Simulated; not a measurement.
Starting cell, HgF₂ (fluorite):

```xyz
6
Lattice="0.0000 5.4531 5.4531 2.7265 0.0000 2.7265 2.7265 2.7265 0.0000" Properties=species:S:1:pos:R:3 pbc="T T T"
Hg     0.0000     0.0000     0.0000
Hg     2.7265     5.4531     2.7265
F      4.0898     4.0898     4.0898
F      4.0898     6.8164     6.8164
F      1.3633     1.3633     1.3633
F      1.3633     4.0898     4.0898
```

The atoms are displaced by Q × the pattern below (from a DFPT mode at L = (0.5, 0.0, 0.0), largest move 1; Q in Å), at fixed cell. It is one choice among 2 degenerate patterns. (q is in reciprocal vectors of the primitive cell; the cell shown is doubled to hold the pattern.)

```json
[
 {"atom": "F3", "x": "-0.285", "y": "0.520", "z": "-0.805"},
 {"atom": "F4", "x": "0.285", "y": "-0.520", "z": "0.805"},
 {"atom": "F5", "x": "-0.285", "y": "0.520", "z": "-0.805"},
 {"atom": "F6", "x": "0.285", "y": "-0.520", "z": "0.805"}
]
```

Atoms not listed stay in place.

These are LDA (plane waves to 420 eV, PAW, scalar-relativistic) values and carry that method's errors. k mesh 5×10×10 (Γ-centred), Fermi-Dirac smearing 0.05 eV. HgF2 was relaxed with its symmetry unable to fall. Spin-orbit coupling is left out, though Hg is heavy.

At one point of the scan the forces (eV/Å) are:

```
atom      Fx      Fy      Fz
----  ------  ------  ------
Hg1    0.000   0.000   0.000
Hg2    0.000   0.000   0.000
F3    -0.131   0.184  -0.641
F4     0.149  -0.335   0.243
F5    -0.149   0.335  -0.243
F6     0.131  -0.184   0.641
```

Task: Which point is it?
(A) Q = -0.187 Å
(B) Q = -0.093 Å
(C) Q = -0.233 Å
(D) Q = -0.140 Å

Result: A, Q = -0.187 Å

(A displaced cell: forces are minus the slopes of the energy, force constants its curvatures, and phonons follow from these.)
